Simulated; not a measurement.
MoP in space group P-6m2 (No. 187; Mo on 1a, P on 1d), a = 3.191 Å, b = 3.191 Å, c = 3.157 Å, α = 90.00°, β = 90.00°, γ = 120.00°.

Relaxed with LDA.

Task: Decompose the optical modes at the zone centre into irreducible representations, and say which are infrared and Raman allowed.

Result: Point group -6m2: Γ_opt = A2'' + E'. Infrared: A2'', E'. Raman: E'.

Task: Assign frequencies (DFPT, LDA in a plane-wave PAW code).

Result: A2'' 413, E' 414 cm⁻¹.

The cell was relaxed with LDA under the symmetry of its start; of distortions, only those at the zone centre were tested. No spin polarisation was allowed. As this level gives no gap, phonon frequencies hold no LO–TO term and depend on the k-mesh and smearing (Fermi–Dirac, 0.1 eV here).

Potentials: the earlier of the program's two PAW sets. The files were generated under PBE; for other functionals the program regenerates the frozen cores, and for LDA and PBEsol the local potential too.
